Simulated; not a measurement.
A relaxed cell of MnCo is given with its symmetry left out. It was relaxed at this level from a Materials Project cell.

Method: DFT PBE, scalar-relativistic, plane waves, PAW. Cutoff 420 eV, Γ-centred mesh, Gaussian smearing, collinear spin.

```xyz
2
Lattice="2.8532 0.0000 0.0000 0.0000 2.8532 0.0000 0.0000 0.0000 2.8532" Properties=species:S:1:pos:R:3 pbc="T T T"
Mn    0.0000    0.0000    0.0000
Co    1.4266    1.4266    1.4266
```

Energies over the elements count from the elements' standard structures at the same level, with no fitted energy shifts.

**Question.** Find its symmetry and describe it.

**Answer.** Pm-3m (No. 221), the caesium chloride type. Conventional cell: a = 2.853 Å. Mn is surrounded by 8 Co at 2.47 Å and 6 Mn at 2.85 Å; Co has 8 Mn at 2.47 Å and 6 Co at 2.85 Å.

**Question.** How far does it lie from the elements in energy?

**Answer.** 0.00 eV/atom. The formation energy is too near zero to say whether this cell lies below the elements.

**Question.** Is it a metal?

**Answer.** Yes, bands cross the Fermi level on the 20×20×20 mesh.

**Question.** Which magnetic moments does it keep?

**Answer.** 2.02 μB per atom net, the space between the atoms included; by site: Mn 2.8; Co 1.2 μB.

The last run used collinear spin, a 20×20×20 mesh for its 2-atom cell and Gaussian smearing of 0.10 eV. For metals, differences of a few meV/atom aren't resolved. Another magnetic order may lie lower. Symmetry constrained the relaxation, so the result can be a saddle point.

Wall times with 2 atoms in the input, where recorded: PBE single point, 9.5 s; PBE cell relaxation, 56 s. They ran on one thread of AMD EPYC 7R43 (Zen 3). Launch command: `dft run input.yaml --threads 1 --pin off --max-ram 2560MiB --backend cpu --events-out ev --progress --plain --runs-dir out`. This isn't a like-for-like benchmark. The hosts were shared, so the times are rough. The program was a development build.
